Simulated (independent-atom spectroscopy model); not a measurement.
Microprobe k-ratios of Li₃H₄Rh

Material: Li₃H₄Rh, density 2.922 g/cm³ (from a DFT-relaxed cell). k-ratios are calculated against notional pure-element standards by Monte Carlo with 8000 tracks; absorption is included, secondary fluorescence is not, and H to Be give no line.

Beam 10 keV at normal incidence, take-off angle 40°.

```
 line  mass share (%)  k-ratio  k / mass fraction  escaping fraction  mean depth (nm)
Rh Lα            80.5    0.700               0.87               0.95              230
```

Run: 0.31 s of CPU time on 1 thread of Intel(R) Xeon(R) Processor @ 2.60GHz (shared host), peak memory 0.87 GiB. The time includes the standards where they had not yet been cached.
